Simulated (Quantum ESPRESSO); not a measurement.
**Band energies of SiO2**

```xyz
12
Lattice="5.4597 -4.2195 0.0000 5.4597 4.2195 0.0000 -2.0553 0.0000 4.6510" Properties=species:S:1:pos:R:3 pbc="T T T"
O      0.7764    -0.3225     2.7512
O      8.0876     0.3225     1.8998
O      7.0599    -0.3225     4.2253
O      1.8041     0.3225     0.4257
O      3.9182     2.8643     3.4883
O      4.9459    -2.8643     1.1628
O      1.7022     2.1097     2.3255
O      2.7299    -2.1097     0.0000
Si     8.9510     0.8684     0.6525
Si    -0.0869    -0.8684     3.9985
Si     0.9408     0.8684     1.6730
Si     7.9233    -0.8684     2.9780
```

PBEsol (pw.x of Quantum ESPRESSO, ONCV potentials, scalar-relativistic); path ΓYFHZIF1,H1Y1XΓN,MΓ; energies in eV from the valence-band maximum.

```
k (1/Å)  point  band 28  band 29  band 30  band 31  band 32  band 33  band 34  band 35
-------  -----  -------  -------  -------  -------  -------  -------  -------  -------
0.00         Γ    -1.01    -0.81    -0.71    -0.33    -0.10     5.79     9.04     9.12
0.37              -0.96    -0.81    -0.30    -0.14    -0.13     6.57     8.43     8.67
0.93              -1.21    -0.92    -0.44    -0.32    -0.16     7.29     8.78     8.81
1.11         Y    -1.06    -1.00    -0.56    -0.50    -0.16     7.04     9.03     9.04
1.11         F    -1.09    -0.91    -0.76    -0.44    -0.16     7.55     8.75     9.06
1.29              -1.10    -1.05    -0.66    -0.28    -0.18     8.16     8.38     8.94
1.64              -1.14    -0.71    -0.24    -0.19    -0.05     7.22     8.30     8.42
2.16              -1.07    -0.97    -0.48    -0.13    -0.06     7.73     8.52     8.70
2.69              -1.21    -0.94    -0.60    -0.33    -0.18     6.47     8.97     9.14
2.87         H    -0.96    -0.86    -0.70    -0.28    -0.16     5.97     8.97     9.11
3.05              -0.97    -0.94    -0.76    -0.25    -0.21     6.23     8.88     9.09
3.62              -1.09    -1.04    -0.59    -0.23    -0.09     8.39     8.44     8.53
3.99         Z    -1.34    -0.80    -0.80    -0.12    -0.12     7.98     7.98     9.20
4.18              -1.31    -0.80    -0.80    -0.15    -0.15     8.09     8.09     8.94
4.55              -1.15    -0.85    -0.85    -0.26    -0.26     8.23     8.23     8.92
4.74         I    -1.11    -0.87    -0.87    -0.28    -0.28     8.16     8.16     9.21
4.74        F1    -1.09    -0.91    -0.76    -0.44    -0.16     7.55     8.75     9.06
6.49        H1    -0.96    -0.86    -0.70    -0.28    -0.16     5.97     8.97     9.11
6.87        Y1    -1.06    -1.00    -0.56    -0.50    -0.16     7.04     9.03     9.04
7.03              -1.12    -0.86    -0.82    -0.42    -0.16     7.69     8.67     9.04
7.36              -1.16    -0.87    -0.42    -0.14    -0.13     7.85     8.40     8.55
7.69         X    -1.13    -0.62    -0.19    -0.12     0.00     7.67     7.69     8.22
7.84              -1.11    -0.58    -0.25    -0.17    -0.01     7.46     7.77     7.94
8.29              -1.02    -0.75    -0.65    -0.34    -0.10     5.92     8.79     8.88
8.44         Γ    -1.01    -0.81    -0.71    -0.33    -0.10     5.79     9.04     9.12
8.59              -0.94    -0.82    -0.63    -0.29    -0.12     5.94     8.82     9.06
9.06              -1.15    -0.84    -0.65    -0.22    -0.09     7.67     8.04     8.90
9.37         N    -1.11    -0.81    -0.76    -0.51    -0.01     7.94     8.43     8.81
9.37         M    -0.99    -0.61    -0.38    -0.34    -0.05     6.79     7.34     8.94
9.86         Γ    -1.01    -0.81    -0.71    -0.33    -0.10     5.79     9.04     9.12
```

The PBEsol gap is indirect, 5.79 eV, from X to Γ; the smallest direct gap is 5.89 eV. Another valence extremum on the path lies within 0.02 eV, too close to call.

Geometry of the Materials Project entry, not relaxed at this level.

This is not the ordinary phase of the substance.
